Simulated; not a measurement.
# Computed properties of BeCdO$_{2}$

BeCdO$_{2}$:
```
BeCdO2
1.0
    3.08657     0.00000     0.00000
   -1.54329     2.67305     0.00000
    0.00000     0.00000     5.48209
Cd O Be
1 2 1
Direct
  0.33333   0.66667   0.02636
  0.33333   0.66667   0.42097
  0.66667   0.33333   0.80323
  0.66667   0.33333   0.51945
```

Space group P3m1 (No. 156); conventional cell a = b = 3.087 Å, c = 5.482 Å, α = β = 90.00°, γ = 120.00°.

Method: the unnamed program at the PBE level (PAW). Structure relaxed to zero pressure with the same functional. Other levels are named where they apply.

**Cell and energy**

- Volume per atom = 11.31 Å³
- Density = 5.63 g/cm³
- Formation energy from the elements (no fitted shifts) = -1.52 eV/atom

**Electronic structure**

- Band gap: 0.82 eV (direct)
- Valence-band maximum: at Γ
- Conduction-band minimum: at Γ
- Electron effective mass: 0.22, 0.22, 0.24 mₑ (principal values)
- Gap with spin–orbit coupling: 0.82 eV

**Mechanics**

- Bulk modulus (Birch–Murnaghan fit): 1070 kbar
- Pressure derivative B′: 4.4

The start of the workflow was typed in or built on a structure type; neither database checked (COD, Materials Project) lists it. Its standing as an ambient phase is unchecked. The cell was relaxed with PBE under the symmetry of its start; whether a distortion lowers the energy is not shown. The references are the lowest solids computed at this level, not always the standard phases (solids in place of the gases). Spin–orbit coupling is left out wherever it is not named.

Potentials: the earlier of the program's two PAW sets.
